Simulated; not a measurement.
**CsCl-type AcP**

Level of theory: DFT, PBEsol, scalar-relativistic, no spin polarisation; plane waves to 600 eV with PAW datasets, 8×8×8 k-mesh, Gaussian smearing of 0.05 eV; PAW files: the program's generated set soft_2.

```
Ac P
1.0
     3.71307    0.00000    0.00000
     0.00000    3.71307    0.00000
     0.00000    0.00000    3.71307
Ac P
1 1
Cartesian
  0.0000 0.0000 0.0000
  1.8565 1.8565 1.8565
```

The start was a prototype's sites filled with these elements, not a measured cell.

Path: Γ–X–M–Γ–R–X | R–M, with Γ = (0.000, 0.000, 0.000), X = (0.000, 0.500, 0.000), M = (0.500, 0.500, 0.000), R = (0.500, 0.500, 0.500) in reciprocal vectors of the calculation's cell.

Problem. Is it a metal or an insulator, and if it has a gap, where are the band edges on this path?

Solution. A metal: bands cross the Fermi level.

Bands as a text map, energy in eV from the Fermi level (dashes), each leg drawn with the same width:
```
  4.86 | *   *** ** ***  *  *  *   * ** ****   * ****
  4.57 |  ***  *** * * *      *    *      **  * *    
  4.29 |   *  *  **     *  *  ***                    
  4.00 | *       ****   *   *   * *   ** **      *   
  3.71 |*   *     **      ** *                    *  
  3.43 |     *   * **   **            * *      *  *  
  3.14 |     *      ** ****       *    *  *        * 
  2.86 |      * *    *** *       *       *         **
  2.57 |       *                 *         *         
  2.29 |    *                          *        *    
  2.00 |                  *     *       *            
  1.71 |                                             
  1.43 |                                             
  1.14 |   *      **     * *   *         *       *   
  0.86 |         *      * *                          
  0.57 |  *    **   *       * *           **         
  0.29 |**    *      ***    **                    * *
  0.00 |--*--*------*-**---**----------------------**
 -0.29 |   **      *    ***             **           
 -0.57 | ** **    *           *           *       *  
 -0.86 |**    ****         ****            *         
 -1.14 |         *       **    *          *          
 -1.43 |  *       *******        *     *         * **
 -1.71 |             *     *   **                    
 -2.00 |               *          *      *        *  
 -2.29 |   *        *                           **   
 -2.57 |                * *      *    * *            
 -2.86 |    *      *     *             **       *    
        Γ      X      M      Γ      R      XR       M
```

Formal charges Ac³⁺, P³⁻ balance and leave closed shells on every ion, yet the run finds no gap: the anions' valence bands overlap the cations' empty bands by 0.5 eV on the mesh. A better functional would shrink the overlap, but with one this large it would likely leave a semimetal or metal.

These numbers lack spin–orbit coupling.

Cost: a run of the PBEsol single point behind this (2 atoms in its input) took 3 s of wall time on 4 threads (processor not recorded). The program was a development build.
